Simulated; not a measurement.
Monolayer BrSi (capped honeycomb (chair)-type, P-3m1 in the vacuum cell, 4 atoms) under equal strain ε along x and y, atoms relaxed, r²SCAN+D4 in a plane-wave PAW code. Strained cells keep their four atoms and symmetry, so the chair's buckling height can relax but rippling over longer periods is not allowed; words on stability below refer to the unstrained layer.

```
ε (%)  tension xx (N/m)  gap on the k-mesh (eV)
-----  ----------------  ----------------------
-4                -4.14                    1.32
-2                -1.89                    1.47
0                  0.00                    1.50
2                  1.53                    1.43
4                     ?                       ?
```

Question: Fit the shown tensions and predict the withheld one.

Answer: A parabola gives σ = 0.00 + 85.5ε + (-450)ε² N/m, whose slope estimates C11 + C12. At ε = 0.04 that is 2.70 N/m. The run itself gave 2.72 N/m.

Question: Do the same for the gap, with a straight line.

Answer: E_g = 1.45 + (1.80)ε eV gives 1.52 eV. The run gave 1.26 eV, so a line does not hold over the range.

The layer was typed in or built on a layer type; whether it exists free-standing was not checked. The r²SCAN+D4 relaxation kept the symmetry of its start; its stability against distortions is not shown here. Scalar-relativistic: spin–orbit coupling is off unless named, which matters more the heavier the elements.

Potentials: the later of the program's two PAW sets.
